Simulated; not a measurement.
Consider the following.

ZrAg:
```
ZrAg
1.0
    0.00000     2.79219     2.79219
    2.79219     0.00000     2.79219
    2.79219     2.79219     0.00000
Ag Zr
1 1
Direct
  0.00000   0.00000   0.00000
  0.50000   0.50000   0.50000
```

This is the PBEsol-relaxed structure.

### Question
All from DFT-PBEsol with PAW potentials, unless another level is named. Estimate the density of states at the Fermi level.

### Answer
1.4 states/eV per atom (mean over ±0.08 eV).

### Question
And the formation energy from the elements (no fitted shifts)?

### Answer
0.46 eV/atom.

### Question
And the gap with spin–orbit coupling?

### Answer
none (metallic).

Space group Fm-3m (rock salt). The start of the workflow was typed in or built on a structure type; neither database checked (COD, Materials Project) lists it. COD files the formula under space group No. 129, so this cell is another polymorph or a model. Its standing as an ambient phase is unchecked. The cell was relaxed with PBEsol under the symmetry of its start. At this level the phase is mechanically unstable. No spin polarisation was allowed. Its formation energy is positive at this level, so the cell may be metastable or incomplete. The references are the lowest solids computed at this level, not always the standard phases. Scalar-relativistic: spin–orbit coupling is off unless named, which matters more the heavier the elements.

Potentials: the earlier of the program's two PAW sets. The files were generated under PBE; for other functionals the program regenerates the frozen cores, and for LDA and PBEsol the local potential too.
